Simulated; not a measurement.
**Relaxing a structure of SnO2**

The start is a generated cell, SnO2 built in the polar-ZrO2 structure type. The cell and all atomic positions are relaxed at zero pressure with PBE (plane waves to 420 eV, PAW, scalar-relativistic). The first steps use a coarse 4×4×4 k-mesh.

Initial structure:
```
CELL_PARAMETERS angstrom
      5.27400     0.00000     0.00000
      0.00000     5.08149     0.00000
      0.00000     0.00000     5.09051
ATOMIC_POSITIONS crystal
  Sn 0.03000 0.26700 0.25000
  Sn 0.97000 0.73300 0.75000
  Sn 0.53000 0.73300 0.25000
  Sn 0.47000 0.26700 0.75000
  O  0.36100 0.06800 0.10600
  O  0.63900 0.93200 0.60600
  O  0.86100 0.93200 0.10600
  O  0.13900 0.06800 0.60600
  O  0.22900 0.53700 0.00000
  O  0.77100 0.46300 0.50000
  O  0.72900 0.46300 0.00000
  O  0.27100 0.53700 0.50000
```

Problem. How large is the pressure on the unrelaxed cell, and of which sign?

Solution. +2.0 GPa (positive: the cell is compressed).

Problem. What is the largest force in the starting geometry, and on which atom (counted from 1)?

Solution. 0.95 eV/Å, on Sn1, Sn2, Sn3, Sn4 (atoms numbered as listed).

Problem. Does the structure survive the relaxation? Give the final space group.

Solution. The space group goes from Pca2₁ (No. 29) to Pbcn (No. 60), with 12 atoms in the primitive cell.

Problem. By how much does the energy per atom fall from start to end?

Solution. 0.13 eV/atom.

Problem. How do the shortest distances between atoms change?

Solution. The closest pairs of elements (up to four, under 3.6 Å), start → end: O–Sn 2.06 → 2.06 Å; O–O 2.54 → 2.67 Å; Sn–Sn 3.44 → 3.28 Å.

Final values are on a 6×5×5 k-mesh of the relaxed cell. No spin polarisation in the result.

The run could not lose the symmetry of its start.

The first start was generated by placing the elements on the sites of a structure type. Materials Project lists a structure of SnO2 in the same space group, Pbcn (No. 60); the sites were not compared with it, nor with measured phases. Known forms of SnO2 include space group No. 136.
